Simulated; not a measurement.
Starting cell, Mg$_{2}$Ge (anti-fluorite):

```
CELL_PARAMETERS angstrom
      0.00000     3.21059     3.21059
      3.21059     0.00000     3.21059
      3.21059     3.21059     0.00000
ATOMIC_POSITIONS crystal
  Ge 0.00000 0.00000 0.00000
  Mg 0.25000 0.25000 0.25000
  Mg 0.75000 0.75000 0.75000
```

In each cell atom 2 (Mg, nearest neighbour Ge at 2.780 Å; its periodic images, 4.5 Å or more away, move with it) moves by s·(0.577, 0.577, 0.577) (along Cartesian [111]), the rest being held.

These are PBE (plane waves to 420 eV, PAW, scalar-relativistic) values and carry that method's errors. k mesh 7×7×7 (Γ-centred), Fermi-Dirac smearing 0.05 eV. The energy includes the smearing's −TS. As the smearing reaches across the gap at some points, energies and forces of such displacements shift with the k mesh and the smearing. F∥ is the force on the atom along that direction. Mg2Ge was relaxed with its symmetry unable to fall. ΔE is measured from the undisplaced structure.

Predict the ΔE (meV/cell) and F∥ (eV/Å) at s (Å) = -0.448, -0.336, -0.224, -0.112, 0.448.


| s (Å) | ΔE (meV/cell) | F∥ (eV/Å) |
|---|---|---|
| -0.448 | 558 | 2.998 |
| -0.336 | 285 | 1.932 |
| -0.224 | 116 | 1.122 |
| -0.112 | 27 | 0.494 |
| 0.448 | 283 | -1.051 |

(A displaced cell: forces are minus the slopes of the energy, force constants its curvatures, and phonons follow from these.)
